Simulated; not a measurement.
Stress against strain in TiC

```yaml
crystal:
  lattice:
    - [0.00000, 2.16400, 2.16400]
    - [2.16400, 0.00000, 2.16400]
    - [2.16400, 2.16400, 0.00000]
  atoms:
    - { symbol: Ti, position: [0.00000, 0.00000, 0.00000] }
    - { symbol: C, position: [0.50000, 0.50000, 0.50000] }
```

Atom numbers follow the list: Ti1, C2.

The geometry is COD entry 9012564, unchecked; take it as a test cell.

These are results of an electronic-structure code, DFT, PBEsol, all-electron LAPW, scalar-relativistic, not measurements.

Numerical set-up: a Γ-centred 16×16×16 k mesh, Fermi–Dirac smearing of 0.03 eV, basis error target 1 meV/atom, no spin polarisation.

The strain is applied along the Cartesian axes of the cell as listed (the other components stay zero). Fractional coordinates are held (clamped ions).

σ is the change of stress from the unstrained cell, whose pressure is -6.20 GPa (positive in compression); in σ tension is positive, so slopes are stress–strain coefficients at that pressure. In a metal the k mesh adds noise.

Only quantities that a quadratic follows smoothly over the whole series are listed; rougher ones are left out.

```csv
εzz,σzz (GPa),σxx (GPa)
-0.0300,-17.72,-3.66
-0.0200,-11.08,-2.43
-0.0100,-5.17,-1.22
0.0000,0.00,0.00
0.0200,8.74,2.28
0.0300,12.51,3.28
```

Task: Fit the series and read off the stiffness at zero strain.

Result: Least-squares fits y = p0 + p1 x + p2 x² to the rows give σzz (GPa): p1 = 501, p2 = -3000; σxx (GPa): p1 = 116, p2 = -200. So C11 = 501 GPa and C12 = 116 GPa, which gives B = (C11 + 2 C12)/3 = 244 GPa.

Task: One run, at εzz = 0.0100, is withheld. Predict its row.

Result: The fits give 4.76, 1.13; the run gave 4.59, 1.18.

Run times: 7 timed runs behind this (inputs of 2 atoms) took 12 to 26 s of wall time each (median 13 s), on one thread of AMD EPYC 9R45 (Zen 5) or Arm Neoverse V1. Launch command: `dft run input.yaml --threads 1 --pin off --max-ram 3072MiB --backend cpu --events-out ev --progress --plain --runs-dir out`. The hosts were shared, and the program was a development build.
